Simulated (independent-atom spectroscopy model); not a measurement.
X-ray reflectivity of HfO₂ / Si

Model calculation of the specular X-ray reflectivity by Parratt recursion with Névot-Croce roughness and Henke factors; no beam divergence or background; θ is the grazing angle of incidence, not 2θ. Photon energy 6930.3 eV; layers from the top.

| layer | density (g/cm³) | thickness (nm) | roughness of its top (nm) |
| --- | --- | --- | --- |
| HfO₂ | 9.12 | 1.61 | 0.53 |
| Si | 2.33 | substrate | 0.48 |

(θ (°), log₁₀ R): (0.100, -0.02), (0.150, -0.03), (0.200, -0.05), (0.250, -0.11), (0.300, -0.71), (0.350, -1.00), (0.400, -1.20), (0.450, -1.36), (0.500, -1.50), (0.550, -1.61), (0.600, -1.72), (0.650, -1.82), (0.700, -1.91), (0.750, -2.00), (0.800, -2.09), (0.850, -2.17), (0.900, -2.25), (0.950, -2.33), (1.000, -2.41), (1.050, -2.48), (1.100, -2.56), (1.150, -2.63), (1.200, -2.71), (1.250, -2.78), (1.300, -2.86), (1.350, -2.94), (1.400, -3.01), (1.450, -3.09), (1.500, -3.17), (1.550, -3.25), (1.600, -3.33), (1.650, -3.41), (1.700, -3.49), (1.750, -3.58), (1.800, -3.66), (1.850, -3.75), (1.900, -3.84), (1.950, -3.93), (2.000, -4.02), (2.050, -4.12), (2.100, -4.21), (2.150, -4.31), (2.200, -4.41), (2.250, -4.52), (2.300, -4.63), (2.350, -4.74), (2.400, -4.85), (2.450, -4.97), (2.500, -5.10), (2.550, -5.23)

The reflectivity stays below one half from 0.3° on. Away from its ends the grid shows no minima deeper than 0.02 in log₁₀ R, and log₁₀ R is -5.2 at 2.55°.
